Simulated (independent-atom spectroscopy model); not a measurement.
**Data sheet for CaF₂ from an independent-atom model**

Density 3.18 g/cm³ (nominal value); formula mass 78.1 g/mol; mass fractions Ca 51.3 %, F 48.7 %.

**Ion backscattering.** Simulated ion backscattering from a thin film (Rutherford cross sections with L'Ecuyer screening, mean atomic weights, no energy loss or resonances); ideal resolution, and atoms about as light as the ion give no peak.

Conditions: 3 MeV ⁷Li ions, scattering angle 165°.

```csv
energy (keV),assignment,relative intensity,kinematic factor,cross section (b/sr)
653,F,32.4,0.2176,0.0817
1496,Ca,100.0,0.4988,0.504
```

**Neutron scattering length density.** Computed from tabulated neutron scattering lengths and cross sections; absorption goes as the wavelength, and magnetic scattering is left out.

Wavelength 2.5 Å.

| Property | Result |
| --- | --- |
| Scattering length density | 3.93 × 10⁻⁶ Å⁻² |
| Critical q | 0.0140 Å⁻¹ |
| Absorption coefficient | 0.0153 cm⁻¹ |
| Incoherent coefficient | 0.00127 cm⁻¹ |
| N × coherent cross section (no crystal structure) | 0.265 cm⁻¹ |
| 1/e length, absorption and incoherent | 603 mm |
| X-ray scattering length density at Cu Kα (rₑNΣf₁, Henke) | 26.6 × 10⁻⁶ Å⁻² |

**Ion backscattering.** Calculated for a thin film: kinematic factor at the mean atomic weight, Rutherford cross section in the laboratory frame with L'Ecuyer screening, area = atoms × cross section. Energy loss, isotope splitting and nuclear resonances are left out, resolution is ideal, and atoms about as light as the ion give no peak.

Conditions: 2 MeV ⁷Li ions, scattering angle 165°.

```
energy (keV)  assignment  relative intensity  kinematic factor  cross section (b/sr)
         435           F                32.5            0.2176                 0.184
         998          Ca               100.0            0.4988                  1.13
```

**Ion backscattering.** Calculated for a thin film: kinematic factor at the mean atomic weight, Rutherford cross section in the laboratory frame with L'Ecuyer screening, area = atoms × cross section. Energy loss, isotope splitting and nuclear resonances are left out, resolution is ideal, and atoms about as light as the ion give no peak.

Conditions: 2 MeV ⁷Li ions, scattering angle 160°.

```
energy (keV)  assignment  relative intensity  kinematic factor  cross section (b/sr)
         444           F                32.6            0.2219                 0.190
        1007          Ca               100.0            0.5034                  1.16
```

**Neutron scattering length density.** Computed from tabulated neutron scattering lengths and cross sections; absorption goes as the wavelength, and magnetic scattering is left out.

Wavelength 1.798 Å.

```
Scattering length density                                : 3.93 × 10⁻⁶ Å⁻²
Critical q                                               : 0.0140 Å⁻¹
Absorption coefficient                                   : 0.0110 cm⁻¹
Incoherent coefficient                                   : 0.00127 cm⁻¹
N × coherent cross section (no crystal structure)        : 0.265 cm⁻¹
1/e length, absorption and incoherent                    : 814 mm
X-ray scattering length density at Cu Kα (rₑNΣf₁, Henke) : 26.6 × 10⁻⁶ Å⁻²
```

**Ion backscattering.** Calculated for a thin film: kinematic factor at the mean atomic weight, Rutherford cross section in the laboratory frame with L'Ecuyer screening, area = atoms × cross section. Energy loss, isotope splitting and nuclear resonances are left out, resolution is ideal, and atoms about as light as the ion give no peak.

Conditions: 0.1 MeV ¹H ions, scattering angle 170°.

```
energy (keV)  assignment  relative intensity  kinematic factor  cross section (b/sr)
        81.0           F                41.1            0.8100                  10.5
        90.5          Ca               100.0            0.9050                  51.1
```
